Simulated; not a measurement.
Relaxed-ion elastic tensor of CdS (wurtzite, P6_3mc) in GPa (Voigt order), plane-wave PAW PBEsol; density 4.85 g/cm³, 24.71 Å³ per atom.

|  | 1 | 2 | 3 | 4 | 5 | 6 |
|---|---|---|---|---|---|---|
| 1 | 85.8 | 52.3 | 45.0 | 0.0 | 0.0 | 0.0 |
| 2 | 52.3 | 85.8 | 45.0 | 0.0 | 0.0 | 0.0 |
| 3 | 45.0 | 45.0 | 94.7 | 0.0 | 0.0 | 0.0 |
| 4 | 0.0 | 0.0 | 0.0 | 15.0 | 0.0 | 0.0 |
| 5 | 0.0 | 0.0 | 0.0 | 0.0 | 15.0 | 0.0 |
| 6 | 0.0 | 0.0 | 0.0 | 0.0 | 0.0 | 16.7 |

Question: Is the crystal mechanically stable?

Answer: Yes: the smallest eigenvalue of C is 15.0 GPa.

Question: Work out the Voigt, Reuss and Hill averages.

Answer: K_V = 61.2, K_R = 61.2, K_H = 61.2; G_V = 17.6, G_R = 17.0, G_H = 17.3 GPa.

Question: Give Young's modulus, Poisson's ratio, Pugh's ratio and the universal anisotropy index.

Answer: E = 9KG/(3K + G) = 47.5 GPa; ν = 0.37; K/G = 3.53 (ductile by the Pugh limit of 1.75); A_U = 5G_V/G_R + K_V/K_R − 6 = 0.17.

Question: Estimate the sound speeds and the Debye temperature.

Answer: v_l = √((K + 4G/3)/ρ) = 4170 m/s, v_t = √(G/ρ) = 1890 m/s, mean 2130 m/s; Θ = (h/k)(3n/4πV)^(1/3) v_m = 218 K.

Question: Solve the Christoffel equation for the three sound speeds along x, y, z.

Answer: Eigenvalues of C_ijkl n_j n_l equal ρv² (piezoelectric stiffening left out). In km/s, slowest first: x 1.76, 1.86, 4.20; y 1.76, 1.86, 4.20; z 1.76, 1.76, 4.42.

Question: How much does each axis shrink under pressure?

Answer: Linear compressibilities β_i = Σ_j S_ij (j = 1 to 3): x 5.5, y 5.5, z 5.3 per TPa.

The PBEsol relaxation kept the symmetry of its start.

Potentials: the earlier of the program's two PAW sets. The files were generated under PBE; for other functionals the program regenerates the frozen cores, and for LDA and PBEsol the local potential too.
